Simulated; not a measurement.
Input:

Input:
```yaml
crystal:
  lattice:
    - [3.850540332, 0.0, 0.0]
    - [-1.925270166, 3.3346657458, 0.0]
    - [0.0, 0.0, 8.6893665507]
  atoms:
    - { symbol: Al, position: [0.5, 0.0, 0.5] }
    - { symbol: Al, position: [0.0, 0.5, 0.1666666667] }
    - { symbol: Al, position: [0.5, 0.5, 0.8333333333] }
    - { symbol: P, position: [0.5, 0.0, 0.0] }
    - { symbol: P, position: [0.0, 0.5, 0.6666666667] }
    - { symbol: P, position: [0.5, 0.5, 0.3333333333] }
kpoints:
  mp_grid: { grid: [8, 8, 4] }
  band_path:
    path:
      - [[0.0, 0.0, 0.0], [0.5, 0.0, 0.0], [0.3333333333, 0.3333333333, 0.0], [0.0, 0.0, 0.0], [0.0, 0.0, 0.5], [0.5, 0.0, 0.5], [0.3333333333, 0.3333333333, 0.5], [0.0, 0.0, 0.5]]  # Γ-M-K-Γ-A-L-H-A
      - [[0.5, 0.0, 0.5], [0.5, 0.0, 0.0]]  # L-M
      - [[0.3333333333, 0.3333333333, 0.5], [0.3333333333, 0.3333333333, 0.0]]  # H-K
      - [VBM, CBM]
    npoints: 12
basis: { xc_grid: 2 }
hamiltonian:
  xc: pbe
  pseudopotentials: { paw: { folder: ./paw }, kind: paw }
scf:
  n_extra_bands: 12
  convergence: { dr2_threshold: 0.0000000001 }
  occupations: { method: fixed }
checkpoint: { write: static.run }
output:
  forces: true
  stress: true
  eigenvalues: true
  cutoff_correction: 700 eV
  dos:
    e_range: [-15.0, 12.0]
    de: 0.05
    nscf_kmesh: { grid: [13, 13, 5] }
    projected: { site_lists: { cell: [Al, P] } }
```

Output (shortened):

```
Pseudopotential: Al, paw, valence charge 3
Pseudopotential: P, paw, valence charge 5
Functional definition: PBE
Crystal: 6 atoms, lattice volume = 111.574 Å³
Basis set: ecut = 420 eV, 2213 PW (Γ), exchange–correlation on 54×54×120 points (8 copies of the dense FFT grid, shifted against one another)
Bands: 24, of which v1, the nominal top of the filled ones, is band 12 counted from 1 (11 counted from 0)
Symmetry: 12 space group operations
Space group: P6222 (ITA 180), of the structure as read, at distance tolerance 4.8e-5 Å
k-points: 30 of 256 (time reversal used)
SCF iter   1: F=—  HF=-3882.731238 eV  |F-HF|=—  |Δ(HF+E_count)|=         —  Δρ=4.32e-2  dr2=2.62e0  ethr=3.10e-3  ⟨swp⟩=5.6  Hψ=3508  notcnv=0  defer=254
preconditioner: auto → Resta (q_TF=auto, 2.112 Å⁻¹)
SCF iter   2: F=—  HF=-3882.188640 eV  |F-HF|=—  |Δ(HF+E_count)|=   5.43e-1  Δρ=2.29e-2  dr2=5.64e-1  ethr=3.10e-3  ⟨swp⟩=2.9  Hψ=1350  notcnv=0  defer=293
SCF iter   3: F=—  HF=-3882.075799 eV  |F-HF|=—  |Δ(HF+E_count)|=   1.13e-1  Δρ=4.30e-3  dr2=1.79e-2  ethr=2.35e-3  ⟨swp⟩=2.1  Hψ=780  notcnv=0  defer=293
SCF iter   4: F=—  HF=-3882.076527 eV  |F-HF|=—  |Δ(HF+E_count)|=   7.28e-4  Δρ=5.66e-4  dr2=2.11e-4  ethr=7.46e-5  ⟨swp⟩=3.7  Hψ=1010  notcnv=0  defer=298
SCF iter   5: F=—  HF=-3882.076729 eV  |F-HF|=—  |Δ(HF+E_count)|=   2.03e-4  Δρ=6.15e-5  dr2=6.26e-6  ethr=8.79e-7  ⟨swp⟩=2.0  Hψ=877  notcnv=0  defer=298
SCF iter   6: F=—  HF=-3882.076734 eV  |F-HF|=—  |Δ(HF+E_count)|=   4.07e-6  Δρ=1.31e-5  dr2=1.55e-7  ethr=2.61e-8  ⟨swp⟩=2.3  Hψ=896  notcnv=0  defer=294
SCF iter   7: F=—  HF=-3882.076732 eV  |F-HF|=—  |Δ(HF+E_count)|=   1.64e-6  Δρ=1.07e-6  dr2=1.16e-9  ethr=6.47e-10  ⟨swp⟩=2.2  Hψ=1057  notcnv=0  defer=282
SCF iter   8: F=-3882.076732 eV  HF=-3882.076732 eV  |F-HF|=5.91e-12  |Δ(HF+E_count)|=  5.62e-10  Δρ=1.92e-7  dr2=3.82e-11  ethr=1.00e-12  ⟨swp⟩=16.9  Hψ=6273  notcnv=0
SCF 1 converged in 8 iterations: F = -3882.076732 eV  dr2 = 3.82e-11
NSCF: frozen V_eff on 28 k-points
NSCF: frozen V_eff on 28 k-points
NSCF: frozen V_eff on 28 k-points
NSCF: frozen V_eff on 27 k-points
NSCF: frozen V_eff on 8 k-points
NSCF: frozen V_eff on 16 k-points
NSCF: frozen V_eff on 14 k-points
NSCF: frozen V_eff on 13 k-points
NSCF: frozen V_eff on 7 k-points
NSCF: frozen V_eff on 124 k-points
NSCF: frozen V_eff on 63 k-points
SCF converged after 8 iterations
Free energy (F): -3882.076732 eV
Harris-Foulkes:  -3882.076732 eV  (|F-HF|=5.91e-12)
Internal energy: -3882.076732 eV  (E = F + TS)
E sigma→0 (E₀):  -3882.076732 eV
Estimated correction to a cutoff of 700 eV: -0.001658 eV
Fermi energy:    6.567064 eV
--- Per-component energies (eV) ---
  E_band       = 38.489213
  E_kinetic    = 274.287311
  E_local      = -173.004820  (includes V_loc(G=0)·N_el)
  E_nonlocal   = 126.966380
  E_hartree    = 57.328784
  E_xc         = -332.024106
  E_vxc        = -270.914006  (∫ρ·V_xc dr)
  E_paw        = -3082.767160  (= ΣΔE_a)
  E_vpaw       = -33.503259  (= ΣTr[D̂ρ^β])
  E_aug_tail   = -0.000006  (compensation charges beyond the density's cutoff)
  E_ewald      = -752.863113
  E_smearing   =  0.000000  (= −TS)
  E_closure    =  0.000000  (closes the sum)
  Σ components = -3882.076732   (vs F -3882.076732, Δ=0.00e0)
  [band-id]    e_kinetic+e_local+e_nonlocal+2·e_hartree+e_vxc+e_vpaw+e_augmentation_tail = 38.489166   (vs E_band 38.489213, Δ=-4.63e-5)
--- Forces (eV/Å), atoms counted from 1 ---
  atom   1  Al     0.00000000     0.00000000     0.00000000
  atom   2  Al     0.00000000     0.00000000     0.00000000
  atom   3  Al     0.00000000     0.00000000     0.00000000
  atom   4  P      0.00000000     0.00000000     0.00000000
  atom   5  P      0.00000000     0.00000000     0.00000000
  atom   6  P      0.00000000     0.00000000     0.00000000
  max |Σ_I F_I| component: 3.70e-17 eV/Å
--- Stress (GPa, compression-positive) ---
        0.005016       0.000000       0.000000
        0.000000       0.005016       0.000000
        0.000000       0.000000      -0.008994
  P = ⅓ Tr σ = 0.0003 GPa (0.003 kbar)
--- Band table (eV; the first three rows and the last of 30) ---
  k-point 0: bands = ["-5.8434", "-4.3031", "-4.3031", "1.7070", "1.7070", "4.3042", "5.4381", "5.4381", "6.2132", "6.2132", "6.5118", "6.5671", "8.6425", "8.6901", "8.6901", "10.9273", "10.9273", "11.1073", "11.1073", "11.5795", "12.8931", "12.8931", "13.0956", "13.0956"]
  k-point 1: bands = ["-5.7401", "-4.9418", "-3.6374", "0.5455", "3.1215", "4.3863", "4.9955", "5.8331", "5.8897", "6.1780", "6.2843", "6.4739", "8.5041", "9.0362", "9.0749", "10.4329", "10.7962", "11.5987", "11.6350", "11.7285", "11.8152", "12.2686", "12.3529", "13.3466"]
  k-point 2: bands = ["-5.4344", "-5.4344", "-3.2962", "0.0345", "4.5815", "4.5815", "4.6252", "4.6252", "6.0000", "6.1687", "6.3827", "6.3827", "8.4521", "9.3603", "9.3603", "10.2527", "10.9447", "11.0422", "11.6038", "11.6038", "12.3105", "12.3105", "12.8238", "12.8238"]
  k-point 29: bands = ["-3.6701", "-3.2520", "-3.1348", "0.0647", "0.9711", "1.9665", "2.6856", "2.6977", "2.7817", "3.4250", "4.5243", "5.3617", "9.0093", "9.6288", "10.0652", "10.5394", "10.7369", "10.8043", "12.2589", "12.4844", "13.3702", "13.8601", "14.1754", "14.7617"]
```

Cost: around 70 core-seconds (rough) on shared cores.

Space group P6_222. The start of the workflow was typed in or built on a structure type; neither database checked (COD, Materials Project) lists it. It is not the phase usual at ambient conditions (space group No. 216). Symmetry was held in the PBE relaxation; whether a distortion lowers the energy is not shown.

Potentials: the earlier of the program's two PAW sets.

The program is a plane-wave DFT code.
